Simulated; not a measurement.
# Formation energy of PaGe (space group Fm-3m, from a cell of ThGe)

Computed with an electronic-structure code (plane waves, PAW, 420 eV cutoff): PBEsol, scalar-relativistic, collinear spin, 10×10×10 k-mesh, Gaussian smearing of 0.05 eV. The datasets are the program's generated set soft_2.

The start was a prototype's sites filled with these elements, not a measured cell.

The structure is cubic, space group Fm-3m (No. 225). The conventional cell has a = 5.778 Å, b = 5.778 Å, c = 5.778 Å, α = 90.00°, β = 90.00°, γ = 90.00°. Pa (site symmetry m-3m) is surrounded by 6 Ge at 2.89 Å. Around Ge (site symmetry m-3m) lie 6 Pa at 2.89 Å. (Shells end 15 % past the nearest neighbour.)

The elements were computed in their standard states with the same datasets, cutoff and functional (metals past bismuth relaxed, though not below 94.5 % of their measured volumes, the rest of the way estimated from pressure and bulk modulus). Absolute energies hang on the potentials; compare differences alone.

Energy of the relaxed cell (2 atoms, smearing extrapolated to zero): -17721.186 eV. Elements, in eV/atom: Pa -13466.883, Ge -4253.497.

What is the formation energy?

[-17721.186 − (1 × -13466.883 + 1 × -4253.497)] / 2 = -0.40 eV/atom, or -39 kJ per mole of atoms.

The value is for 0 K, without zero-point energy. A negative value shows stability against the elements alone, not against other compounds or structures.

The calculation's cell holds 27 valence electrons, an odd number. Without magnetic order each band takes two, so one stays part-filled and the crystal must be a metal. (Only strong correlation, outside this picture, could make a Mott insulator of it.)

For elements this heavy, spin–orbit coupling would shift levels and gaps; it isn't included here. The starting moments died out; a magnetic state reached from other starts isn't excluded.

Cost: 5 of the runs behind this (inputs of 2 atoms) took 3.5 to 7.2 s of wall time each (median 3.7 s), on 4 threads (processor not recorded). Launch command: `dft run input.yaml --threads 4 --pin off --max-ram 4096MiB --backend cpu --events-out ev --progress --plain --runs-dir out`. The program was a development build.
